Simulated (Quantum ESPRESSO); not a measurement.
Electric field gradients in LiBH4

```xyz
12
Lattice="4.0729 0.0000 0.0000 -0.0003 4.0804 0.0000 -0.0106 -0.0191 5.0666" Properties=species:S:1:pos:R:3 pbc="T T T"
Li     3.0392     3.0829     3.7979
Li     1.0228     0.9783     1.2687
B      1.0415     0.9823     3.8075
B      3.0206     3.0790     1.2591
H      3.0804     2.0630     1.9672
H      0.9816     1.9983     3.0995
H      4.0535     3.0540     0.5555
H      0.0086     1.0072     4.5112
H      3.0751    -0.0022     1.9339
H      0.9869     4.0634     3.1327
H      2.0493     1.0030     4.4980
H      2.0127     3.0582     0.5686
```
Geometry: a computed entry of the Materials Project; it was not checked against measured cells. It is LiBH4 in P-1; whether this form has been observed was not checked. Stability against distortions was not tested. Forces on the atoms reach 0.68 eV/Å at this level.

Convention: |Vzz| is the largest principal value, η_Q = (Vxx − Vyy)/Vzz, |C_Q| = |eQVzz/h|. Cores are frozen. Against all-electron runs on small test molecules, this scheme's |Vzz| missed by −3 to +1 % on H.

Quadrupole moments taken as inputs (sizes, barn, from the tables of PySCF and pymatgen): ⁷Li 0.0401, ¹¹B 0.0406, ²H 0.00286.

### Question
What do the calculations give at each independent site (field gradients by the PAW reconstruction of the field gradient on a scalar-relativistic PBE ground state (a modified build of Quantum ESPRESSO, JTH datasets), 30 Ha, k-mesh 6×6×5 through Γ)?

### Answer
```
site               site symmetry  Vzz (a.u.)   η_Q       ∣C_Q∣ (MHz)
-----------------  -------------  ----------  ----  ----------------
Li (atoms 1, 2)                1  under 0.02     –  under 0.19 (⁷Li)
B (atoms 3, 4)                 1  under 0.02     –  under 0.19 (¹¹B)
H1 (atoms 5, 6)                1       0.161  0.07         0.11 (²H)
H2 (atoms 7, 8)                1       0.152  0.08         0.10 (²H)
H3 (atoms 9, 10)               1       0.190  0.04         0.13 (²H)
H4 (atoms 11, 12)              1       0.175  0.05         0.12 (²H)
```
